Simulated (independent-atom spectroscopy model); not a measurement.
## Angle-resolved photoemission from 2.9 nm IrO₂ on MgO

Calculated: angle-resolved photoelectron peak ratio of a uniform film on a substrate, with effective attenuation lengths from TPP-2M inelastic mean free paths (nominal band gaps) corrected for elastic scattering by the single-scattering albedo, Dirac-Hartree-Slater cross sections, magic-angle geometry in the dipole approximation. Angles are from the surface normal. Film IrO₂ (11.03 g/cm³) on MgO (3.58 g/cm³), photon energy 1253.6 eV, peaks Ir 4d5/2 (film) and Mg 2s (substrate).

Attenuation lengths: 1.14 nm for the film peak in the film, 1.33 nm for the substrate peak in the film and 2.41 nm in the substrate.

The ratio is R = R∞·[1 − exp(−d/(L_f cos θ))]/exp(−d/(L_s cos θ)), with L_f and L_s the first two lengths and R∞ = 4.431 the ratio of the bulk signals, which holds the third.

| emission angle (°) | film/substrate ratio |
| --- | --- |
| 0 | 36.1 |
| 10 | 37.4 |
| 20 | 42.0 |
| 30 | 51.9 |
| 40 | 73.4 |
| 45 | 93.8 |
| 50 | 129 |
| 55 | 195 |
